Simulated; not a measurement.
The relaxed structure here is a generated cell of Cd: the first start was made by placing the elements on the sites of a structure type, and the end was not matched to a known phase here, so it may be hypothetical. Known forms of Cd include space group No. 194.

A relaxed structure of Cd. Space group Pm-3m (No. 221), AFLOW prototype A_cP1_221_a (A_h). The numbers are results of r2SCAN (plane waves to 500 eV, PAW, scalar-relativistic), not measurements.

Space group Pm-3m (No. 221); a = 2.945 Å, b = 2.945 Å, c = 2.945 Å, α = 90.00°, β = 90.00°, γ = 90.00°

```json
[
 {"atom": "Cd", "site": "1b", "symmetry": "m-3m", "x": "0.5000", "y": "0.5000", "z": "0.5000"}
]
```

```yaml
volume_per_atom: 25.53 Å³
band_gap: no gap (metallic)
Density of states at the Fermi level: about 0.35 states/eV/atom (0.05 eV Fermi–Dirac broadening, 16×16×16 k-mesh)
shortest_distances: Cd–Cd 2.94 Å
k-mesh: 16×16×16
```

No spin polarisation in the result.

The run could not lose the symmetry of its start, so the end can be a saddle point.
